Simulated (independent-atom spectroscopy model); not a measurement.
**X-ray reflectivity of SiO₂ / SiC**

Model calculation of the specular X-ray reflectivity by Parratt recursion with Névot-Croce roughness and Henke factors; no beam divergence or background; θ is the grazing angle of incidence, not 2θ. Photon energy 8047.8 eV; layers from the top.

```
layer  density (g/cm³)  thickness (nm)  roughness of its top (nm)
 SiO₂             2.19            19.4                       0.84
  SiC             3.21       substrate                       0.86
```

(θ (°), log₁₀ R): (0.100, -0.01), (0.150, -0.01), (0.200, -0.02), (0.250, -0.22), (0.300, -1.01), (0.350, -1.64), (0.400, -3.01), (0.450, -2.40), (0.500, -2.34), (0.550, -2.76), (0.600, -3.70), (0.650, -3.36), (0.700, -3.16), (0.750, -3.41), (0.800, -4.12), (0.850, -4.30), (0.900, -3.91), (0.950, -3.98), (1.000, -4.46), (1.050, -5.15), (1.100, -4.69), (1.150, -4.57), (1.200, -4.85), (1.250, -5.56), (1.300, -5.57), (1.350, -5.25), (1.400, -5.34), (1.450, -5.83), (1.500, -6.45), (1.550, -6.03), (1.600, -5.94), (1.650, -6.22), (1.700, -6.90), (1.750, -6.94), (1.800, -6.65), (1.850, -6.75), (1.900, -7.23), (1.950, -7.84), (2.000, -7.49), (2.050, -7.41)

The reflectivity stays below one half from 0.3° on. Away from its ends the grid shows 8 minima deeper than 0.02 in log₁₀ R, and log₁₀ R is -7.4 at 2.05°.
